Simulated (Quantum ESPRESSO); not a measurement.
## Electric field gradients in CaZn(CO₃)₂

```
CaZnC2O6
1.0
    2.43302     1.40470     5.44404
   -2.43302     1.40470     5.44404
    0.00000    -2.80940     5.44404
Ca Zn C O
1 1 2 6
Direct
  0.00000   0.00000   0.00000
  0.50000   0.50000   0.50000
  0.24254   0.24254   0.24254
  0.75746   0.75746   0.75746
  0.49474   0.96409   0.27356
  0.50526   0.03591   0.72644
  0.27356   0.49474   0.96409
  0.72644   0.50526   0.03591
  0.96409   0.27356   0.49474
  0.03591   0.72644   0.50526
```
The geometry is a computed Materials Project entry, not a measured one. It is CaZn(CO3)2 in R-3; whether this form has been observed was not checked. Stability against distortions was not tested. Forces on the atoms reach 0.18 eV/Å at this level.

Principal values are ordered |Vxx| ≤ |Vyy| ≤ |Vzz|, η = (Vxx − Vyy)/Vzz, and C_Q = eQVzz/h is given by its size. Cores are frozen. Against all-electron runs on small test molecules, this scheme's |Vzz| missed by +4 % on Zn, +9 % on C, −2 to +6 % on O. Ca had no test against all-electron runs. Where η passes 0.9 the sign of Vzz means little.

Quadrupole moments taken as inputs (sizes, barn, from the tables of PySCF and pymatgen): ⁴³Ca 0.0408, ⁶⁷Zn 0.15, ¹⁷O 0.0256.

What do the calculations give at each independent site (field gradients by a PBE PAW density (pw.x of a modified build of Quantum ESPRESSO, JTH datasets) with the all-electron reconstruction of Petrilli and co-workers, 22.5 Ha, k-mesh 6×6×6 through Γ)?


```json
[
 {"site": "Ca (atom 1)", "site symmetry": "-3", "Vzz (10²¹ V/m²)": "-1.83", "η_Q": "0.00", "∣C_Q∣ (MHz)": "1.80 (⁴³Ca)"},
 {"site": "Zn (atom 2)", "site symmetry": "-3", "Vzz (10²¹ V/m²)": "-0.57", "η_Q": "0.00", "∣C_Q∣ (MHz)": "2.07 (⁶⁷Zn)"},
 {"site": "C (atoms 3, 4)", "site symmetry": "3", "Vzz (10²¹ V/m²)": "3.45", "η_Q": "0.00", "∣C_Q∣ (MHz)": "–"},
 {"site": "O (atoms 5, 6, 7, 8, 9, 10)", "site symmetry": "1", "Vzz (10²¹ V/m²)": "12.15", "η_Q": "0.97", "∣C_Q∣ (MHz)": "7.52 (¹⁷O)"}
]
```
